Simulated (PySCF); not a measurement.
**What different calculations give for Cl3Zr (SMILES [Cl][Zr]([Cl])[Cl], multiplicity 2)**

| quantity | value | level | conditions |
|---|---|---|---|
| dipole moment | 0.00 D | M06-2X/def2-TZVPD, PySCF | [1] |
| dipole moment | 0.00 D | PBE/def2-TZVPD, PySCF | [1] |
| dipole moment | 0.00 D | r2SCAN/def2-TZVPD, PySCF | [1] |
| mean static polarisability | 84.8 bohr³ | M06-2X/def2-TZVPD, PySCF | [1] |
| mean static polarisability | 93.8 bohr³ | PBE/def2-TZVPD, PySCF | [1] |
| mean static polarisability | 89.5 bohr³ | r2SCAN/def2-TZVPD, PySCF | [1] |

[1] gas phase, geometry r2SCAN-D4/def2-SVP.

Levels differ between rows, so values are not all on one footing.
